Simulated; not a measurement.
Input file for the unnamed code:

Unnamed-code input:
```yaml
crystal:
  lattice:
    - [0.0, 1.945, 1.945]
    - [1.945, 0.0, 1.945]
    - [1.945, 1.945, 0.0]
  atoms:
    - { symbol: Pd, position: [0.0, 0.0, 0.0] }
kpoints:
  mp_grid: { grid: [14, 14, 14] }
basis: { xc_grid: 2 }
hamiltonian:
  xc: pbe
  pseudopotentials: { kind: paw }
scf:
  occupations: { method: gaussian, width: 0.1 }
relax:
  f_tol: 0.02
  max_steps: 150
  cell: {}
output: { eigenvalues: true }
```

Output (shortened):

```
Relaxation: its limit of steps is 150 (relax.max_steps)
Pseudopotentials: kind: paw
Pseudopotential: Pd, paw, valence charge 18
Functional definition: PBE
Crystal: 1 atoms, lattice volume = 14.716 Å³
Basis set: ecut = 420 eV, 283 PW (Γ), exchange–correlation on 40×40×40 points (8 copies of the dense FFT grid, shifted against one another)
Bands: 13, of which v1, the nominal top of the filled ones, is band 9 counted from 1 (8 counted from 0)
Symmetry: 48 space group operations
Space group: Fm-3m (ITA 225), of the structure as read, at distance tolerance 2.5e-5 Å
k-points: 104 of 2744
Initial wavefunctions: pseudopotential atomic-orbital guess
Eigensolver: davidson
Functional: x = pbe(κ = 0.804, μ = 0.2195149727645171), c = pbe(β = 0.06672455060314922)
SCF iter   1: F=—  HF=-6972.831811 eV  |F-HF|=—  |Δ(HF+E_count)|=         —  Δρ=4.50e-3  dr2=1.85e-3  ethr=1.77e-3  ⟨swp⟩=5.0  Hψ=7824  notcnv=0
all-band conjugate gradients solve this SCF's bands
preconditioner: auto → none
SCF iter   2: F=—  HF=-6972.831465 eV  |F-HF|=—  |Δ(HF+E_count)|=   3.46e-4  Δρ=1.98e-3  dr2=1.97e-4  ethr=1.03e-5  ⟨swp⟩=1.1  Hψ=2198  notcnv=0
SCF iter   3: F=—  HF=-6972.831547 eV  |F-HF|=—  |Δ(HF+E_count)|=   8.21e-5  Δρ=5.64e-4  dr2=2.32e-5  ethr=1.10e-6  ⟨swp⟩=1.0  Hψ=1352  notcnv=0
SCF iter   4: F=—  HF=-6972.831553 eV  |F-HF|=—  |Δ(HF+E_count)|=   5.36e-6  Δρ=6.15e-5  dr2=2.59e-7  ethr=1.29e-7  ⟨swp⟩=2.5  Hψ=1849  notcnv=0
iter 5 did not close the SCF: its close was put off for the readings that it lacked (scf_convergence_deferred on its scf_iter line)
SCF iter   5: F=-6972.831553 eV  HF=-6972.831553 eV  |F-HF|=1.36e-9  |Δ(HF+E_count)|=   1.26e-7  Δρ=7.05e-6  dr2=3.12e-9  ethr=1.44e-9  ⟨swp⟩=2.7  Hψ=2375  notcnv=0
SCF iter   6: F=-6972.831553 eV  HF=-6972.831553 eV  |F-HF|=1.73e-11  |Δ(HF+E_count)|=  8.91e-10  Δρ=8.77e-7  dr2=2.88e-11  ethr=1.73e-11  ⟨swp⟩=2.0  Hψ=3496  notcnv=0
SCF 1 converged in 6 iterations: F = -6972.831553 eV  dr2 = 2.88e-11
relax step   1: F+E_penalty+E_count = -6972.83155263 eV  Δ(F+E_penalty+E_count) = +0.000e0 eV  max|allowed force component| = 0.000e0 eV/Å  Δτ_max = 0.0000 Å  P = +7.811 GPa  Ω = 14.716 Å³  (6 SCF iters, dr2 threshold 1.00e-7 eV, accepted)
density extrapolation: transplant  |δρ|_rms = 7.188e-2 e/Å³  SAD shift = 1.218e-1 e/Å³
Crystal: 1 atoms, lattice volume = 15.754 Å³
Basis set: ecut = 420 eV, 331 PW (Γ), exchange–correlation on 40×40×40 points (8 copies of the dense FFT grid, shifted against one another)
Initial density: handed on by an earlier stage of this run
Initial wavefunctions: those handed on with the density
iter 1 solved again at ethr=4.19e-5 eV; its pass at ethr=3.10e-3 eV (dr2=7.55e-3 eV) is discarded
SCF iter   1: F=—  HF=-6972.841883 eV  |F-HF|=—  |Δ(HF+E_count)|=         —  Δρ=7.12e-3  dr2=7.63e-3  ethr=4.19e-5  ⟨swp⟩=1.0  Hψ=9955  notcnv=0
preconditioner: auto → none
SCF iter   2: F=—  HF=-6972.840842 eV  |F-HF|=—  |Δ(HF+E_count)|=   1.04e-3  Δρ=4.68e-3  dr2=1.79e-3  ethr=4.19e-5  ⟨swp⟩=2.0  Hψ=1849  notcnv=0
SCF iter   3: F=—  HF=-6972.840425 eV  |F-HF|=—  |Δ(HF+E_count)|=   4.17e-4  Δρ=1.71e-3  dr2=2.42e-4  ethr=9.93e-6  ⟨swp⟩=2.2  Hψ=1947  notcnv=0
SCF iter   4: F=—  HF=-6972.840421 eV  |F-HF|=—  |Δ(HF+E_count)|=   3.33e-6  Δρ=3.16e-4  dr2=7.69e-6  ethr=1.34e-6  ⟨swp⟩=1.0  Hψ=1352  notcnv=0
SCF iter   5: F=—  HF=-6972.840418 eV  |F-HF|=—  |Δ(HF+E_count)|=   3.52e-6  Δρ=3.26e-5  dr2=6.18e-8  ethr=5.56e-10  ⟨swp⟩=2.3  Hψ=5152  notcnv=0
SCF iter   6: F=-6972.840418 eV  HF=-6972.840418 eV  |F-HF|=1.82e-11  |Δ(HF+E_count)|=   2.87e-8  Δρ=1.90e-6  dr2=3.99e-10  ethr=3.43e-10  ⟨swp⟩=2.0  Hψ=4433  notcnv=0
SCF 2 converged in 6 iterations: F = -6972.840418 eV  dr2 = 3.99e-10
relax step   2: F+E_penalty+E_count = -6972.84041780 eV  Δ(F+E_penalty+E_count) = -8.865e-3 eV  max|allowed force component| = 0.000e0 eV/Å  Δτ_max = 0.0000 Å  P = -4.081 GPa  Ω = 15.754 Å³  energy of the carried Pulay correction = -4.256e-4 eV  (6 SCF iters, dr2 threshold 1.00e-7 eV, accepted)
density extrapolation: transplant  |δρ|_rms = 6.763e-2 e/Å³  SAD shift = 4.221e-2 e/Å³
Crystal: 1 atoms, lattice volume = 15.381 Å³
Basis set: ecut = 420 eV, 307 PW (Γ), exchange–correlation on 40×40×40 points (8 copies of the dense FFT grid, shifted against one another)
iter 1 solved again at ethr=6.03e-6 eV; its pass at ethr=3.10e-3 eV (dr2=1.09e-3 eV) is discarded
SCF iter   1: F=—  HF=-6972.846078 eV  |F-HF|=—  |Δ(HF+E_count)|=         —  Δρ=2.58e-3  dr2=9.76e-4  ethr=6.03e-6  ⟨swp⟩=1.5  Hψ=9091  notcnv=0
preconditioner: auto → none
SCF iter   2: F=—  HF=-6972.845937 eV  |F-HF|=—  |Δ(HF+E_count)|=   1.42e-4  Δρ=1.65e-3  dr2=2.18e-4  ethr=5.42e-6  ⟨swp⟩=2.0  Hψ=1859  notcnv=0
SCF iter   3: F=—  HF=-6972.845879 eV  |F-HF|=—  |Δ(HF+E_count)|=   5.78e-5  Δρ=5.98e-4  dr2=2.72e-5  ethr=1.21e-6  ⟨swp⟩=2.2  Hψ=1918  notcnv=0
SCF iter   4: F=—  HF=-6972.845879 eV  |F-HF|=—  |Δ(HF+E_count)|=   4.92e-7  Δρ=9.58e-5  dr2=6.49e-7  ethr=1.51e-7  ⟨swp⟩=1.0  Hψ=1352  notcnv=0
SCF iter   5: F=-6972.845879 eV  HF=-6972.845879 eV  |F-HF|=1.86e-9  |Δ(HF+E_count)|=   1.42e-7  Δρ=9.25e-6  dr2=4.32e-9  ethr=5.56e-10  ⟨swp⟩=4.2  Hψ=4385  notcnv=0
SCF 3 converged in 5 iterations: F = -6972.845879 eV  dr2 = 4.32e-9
relax step   3: F+E_penalty+E_count = -6972.84587944 eV  Δ(F+E_penalty+E_count) = -5.462e-3 eV  max|allowed force component| = 0.000e0 eV/Å  Δτ_max = 0.0000 Å  P = -0.397 GPa  Ω = 15.381 Å³  energy of the carried Pulay correction = -2.763e-4 eV  (5 SCF iters, dr2 threshold 1.00e-7 eV, accepted)
density extrapolation: transplant  |δρ|_rms = 6.913e-2 e/Å³  SAD shift = 4.301e-3 e/Å³
Crystal: 1 atoms, lattice volume = 15.344 Å³
iter 1 solved again at ethr=4.48e-8 eV; its pass at ethr=3.10e-3 eV (dr2=8.06e-6 eV) is discarded
SCF iter   1: F=—  HF=-6972.845942 eV  |F-HF|=—  |Δ(HF+E_count)|=         —  Δρ=2.61e-4  dr2=9.71e-6  ethr=4.48e-8  ⟨swp⟩=2.1  Hψ=8712  notcnv=0
preconditioner: auto → none
SCF iter   2: F=—  HF=-6972.845941 eV  |F-HF|=—  |Δ(HF+E_count)|=   9.76e-7  Δρ=1.67e-4  dr2=2.15e-6  ethr=4.48e-8  ⟨swp⟩=2.0  Hψ=1882  notcnv=0
SCF iter   3: F=—  HF=-6972.845940 eV  |F-HF|=—  |Δ(HF+E_count)|=   5.05e-7  Δρ=6.21e-5  dr2=3.01e-7  ethr=1.19e-8  ⟨swp⟩=2.3  Hψ=1983  notcnv=0
SCF iter   4: F=-6972.845940 eV  HF=-6972.845940 eV  |F-HF|=9.44e-10  |Δ(HF+E_count)|=   1.69e-9  Δρ=1.21e-5  dr2=1.05e-8  ethr=5.56e-10  ⟨swp⟩=3.2  Hψ=3698  notcnv=0
SCF 4 converged in 4 iterations: F = -6972.845940 eV  dr2 = 1.05e-8
relax step   4: F+E_penalty+E_count = -6972.84594039 eV  Δ(F+E_penalty+E_count) = -6.095e-5 eV  max|allowed force component| = 0.000e0 eV/Å  Δτ_max = 0.0000 Å  P = +0.003 GPa  Ω = 15.344 Å³  energy of the carried Pulay correction = -2.612e-4 eV  (4 SCF iters, dr2 threshold 1.00e-7 eV, accepted)
Crystal: 1 atoms, lattice volume = 15.344 Å³
Initial wavefunctions: pseudopotential atomic-orbital guess (no wavefunctions were taken with the density)
iter 1 solved again at ethr=2.00e-8 eV; its pass at ethr=3.10e-3 eV (dr2=3.59e-6 eV) is discarded
SCF iter   1: F=—  HF=-6972.846065 eV  |F-HF|=—  |Δ(HF+E_count)|=         —  Δρ=4.15e-4  dr2=6.86e-7  ethr=2.00e-8  ⟨swp⟩=2.5  Hψ=10951  notcnv=0
preconditioner: auto → none
SCF iter   2: F=—  HF=-6972.846122 eV  |F-HF|=—  |Δ(HF+E_count)|=   5.69e-5  Δρ=2.07e-4  dr2=1.77e-7  ethr=3.81e-9  ⟨swp⟩=2.0  Hψ=1987  notcnv=0
SCF iter   3: F=—  HF=-6972.846141 eV  |F-HF|=—  |Δ(HF+E_count)|=   1.96e-5  Δρ=3.33e-5  dr2=1.15e-7  ethr=9.81e-10  ⟨swp⟩=2.0  Hψ=1790  notcnv=0
SCF iter   4: F=—  HF=-6972.846141 eV  |F-HF|=—  |Δ(HF+E_count)|=   1.10e-7  Δρ=6.47e-6  dr2=6.48e-10  ethr=6.40e-10  ⟨swp⟩=2.1  Hψ=1864  notcnv=0
SCF iter   5: F=—  HF=-6972.846141 eV  |F-HF|=—  |Δ(HF+E_count)|=   1.52e-8  Δρ=3.51e-7  dr2=1.79e-11  ethr=3.60e-12  ⟨swp⟩=2.7  Hψ=2480  notcnv=0
SCF iter   6: F=-6972.846141 eV  HF=-6972.846141 eV  |F-HF|=0.00e0  |Δ(HF+E_count)|=  9.09e-13  Δρ=5.52e-8  dr2=4.30e-14  ethr=1.00e-12  ⟨swp⟩=4.8  Hψ=4736  notcnv=0
SCF 5 converged in 6 iterations: F = -6972.846141 eV  dr2 = 4.30e-14
relax step   5: F+E_penalty+E_count = -6972.84614146 eV  Δ(F+E_penalty+E_count) = -2.011e-4 eV  max|allowed force component| = 0.000e0 eV/Å  Δτ_max = 0.0000 Å  P = -0.020 GPa  Ω = 15.344 Å³  stress off target by 2.04e-2 GPa  SCF on the basis re-selected at this cell (its energy is not comparable with the rows above)  (6 SCF iters)
basis re-selected at this cell: Δ(F+E_penalty+E_count) = -2.011e-4 eV, ΔP = -0.024 GPa vs the last step
SCF converged after 6 iterations
Free energy (F): -6972.846141 eV
Harris-Foulkes:  -6972.846141 eV  (|F-HF|=0.00e0)
Internal energy: -6972.830346 eV  (E = F + TS)
E sigma→0 (E₀):  -6972.838244 eV
Entropy (-TS):   -0.015795 eV (-15.795 meV/atom)
Fermi energy:    18.789764 eV
--- Per-component energies (eV) ---
  E_band       = -152.391087
  E_kinetic    = 513.129564
  E_local      = -1804.229472  (includes V_loc(G=0)·N_el)
  E_nonlocal   = 217.229760
  E_hartree    = 731.091229
  E_xc         = -168.460685
  E_vxc        = -211.332004  (∫ρ·V_xc dr)
  E_paw        = -3750.209641  (= ΣΔE_a)
  E_vpaw       = -329.371599  (= ΣTr[D̂ρ^β])
  E_aug_tail   = 0.000202  (compensation charges beyond the density's cutoff)
  E_ewald      = -2711.381303
  E_smearing   = -0.015795  (= −TS)
  E_closure    = 0.000000  (closes the sum)
  Σ components = -6972.846141   (vs F -6972.846141, Δ=0.00e0)
  [band-id]    e_kinetic+e_local+e_nonlocal+2·e_hartree+e_vxc+e_vpaw+e_augmentation_tail = -152.391091   (vs E_band -152.391087, Δ=-4.26e-6)
--- Forces (eV/Å), atoms counted from 1 ---
  atom   1  Pd     0.00000000     0.00000000     0.00000000
  max |Σ_I F_I| component: 0.0 eV/Å
--- Stress (GPa, compression-positive) ---
       -0.020427       0.000000       0.000000
        0.000000      -0.020427       0.000000
        0.000000       0.000000      -0.020427
  P = ⅓ Tr σ = -0.0204 GPa (-0.204 kbar)
  The stress holds the Pulay correction. Without it, at fixed plane waves, as pw.x and ABINIT print it: P = -0.0851 GPa
  The stress includes an estimate of the error left by incomplete SCF convergence (largest component 0.0000 GPa).
--- Band table (eV; the first three rows and the last of 104) ---
  k-point 0: bands = ["-65.2162", "-30.7455", "-30.7455", "-30.7455", "11.9318", "16.1210", "16.1210", "16.1210", "17.6328", "17.6328", "35.7838", "40.2831", "40.2831"]
  k-point 1: bands = ["-65.2140", "-30.7634", "-30.7480", "-30.7480", "12.1110", "16.0608", "16.1811", "16.1811", "17.6052", "17.6052", "35.9555", "39.1682", "40.4765"]
  k-point 2: bands = ["-65.2077", "-30.8135", "-30.7552", "-30.7552", "12.6141", "15.9332", "16.3200", "16.3200", "17.5676", "17.5676", "36.0711", "37.2963", "41.0032"]
  k-point 103: bands = ["-65.1558", "-31.0042", "-30.9590", "-30.8818", "14.6572", "15.1880", "16.0906", "17.6304", "19.0603", "26.5284", "28.3922", "28.8265", "30.1447"]
  band table: 13 of 13 bands, residual norms ≤ 1.0e-3 eV
--- Relaxed structure (4 steps of the walk, 4 accepted, 1 SCFs on fresh bases) ---
  F+E_penalty+E_count = -6972.84614146 eV   max|allowed force component| = 0.000e0 eV/Å   (the final SCF, on the basis selected at the relaxed cell)
to start a new deck from the relaxed geometry:
  cell:  # Å, volume = 15.3443 Å³
    - [0.0, 1.9722978308635204, 1.9722978308635204]
    - [1.9722978308635204, 0.0, 1.9722978308635204]
    - [1.9722978308635204, 1.9722978308635204, 0.0]
  atoms:
    - { symbol: Pd, position: [0.0, 0.0, 0.0] }
```

Cost: very roughly 12 core-seconds on shared cores.

The PBE relaxation kept the symmetry of its start. The run is not spin-polarised. Scalar-relativistic: spin–orbit coupling is off unless named, which matters more the heavier the elements.

Potentials: the later of the program's two PAW sets.

The unnamed code is a plane-wave DFT program.
